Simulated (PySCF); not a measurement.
BeBrCl (SMILES [Cl][Be][Br]): values from several kinds of calculation

**Molecular properties.** Dipole moment: 0.13 D (B3LYP/def2-TZVPD, PySCF) [1]. Dipole moment: 0.10 D (CAM-B3LYP/def2-TZVPD, PySCF) [1]. Highest occupied level: -8.77 eV (B3LYP/def2-TZVPD, PySCF) [1]. Highest occupied level: -10.37 eV (CAM-B3LYP/def2-TZVPD, PySCF) [1]. Mean static polarisability: 50.3 bohr³ (B3LYP/def2-TZVPD, PySCF) [1]. Mean static polarisability: 49.1 bohr³ (CAM-B3LYP/def2-TZVPD, PySCF) [1]. Orbital gap: 7.85 eV (B3LYP/def2-TZVPD, PySCF) [1]. Orbital gap: 10.30 eV (CAM-B3LYP/def2-TZVPD, PySCF) [1].

[1] gas phase, geometry r2SCAN-D4/def2-TZVP.

Each value carries the errors of the level beside it; levels differ from row to row.
